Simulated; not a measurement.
IrW:
Space group P4/mmm (No. 123); a = 2.748 Å, b = 2.748 Å, c = 3.898 Å, α = 90.00°, β = 90.00°, γ = 90.00°

```tsv
atom	site	symmetry	x	y	z
Ir	1a	4/mmm	0.0000	0.0000	0.0000
W	1d	4/mmm	0.5000	0.5000	0.5000
```

Relaxed at zero pressure with PBEsol (plane waves, PAW).

Task: The volume is raised by 6 % and shape and atoms relax at that volume. What pressure results, and how do the axes share the change?

Result: -18.5 GPa; a 2.0 %, b 2.0 %, c 1.9 %; the energy rises by 54 meV/atom.

Task: Give the new structure.

Result: 
Space group P4/mmm (No. 123); a = b = 2.8028 Å, c = 3.9713 Å, α = β = γ = 90.00°

```csv
atom,site,symmetry,x,y,z
Ir,1a,4/mmm,0.0000,0.0000,0.0000
W,1d,4/mmm,0.5000,0.5000,0.5000
```

The phase is kept; no other phase was compared at this pressure.

The start of the workflow was typed in or built on a structure type; neither database checked (COD, Materials Project) lists it. COD files the formula under space group No. 51, so this cell is another polymorph or a model. Its standing as an ambient phase is unchecked. Symmetry was held in the PBEsol relaxation; of distortions, only those at the zone centre were tested. No spin polarisation was allowed. Axis ratios of metals converge slowly with the k-mesh, so a and c are less sure than the volume. Spin–orbit coupling is left out wherever it is not named.

Potentials: the earlier of the program's two PAW sets. The files were generated under PBE; for other functionals the program regenerates the frozen cores, and for LDA and PBEsol the local potential too.
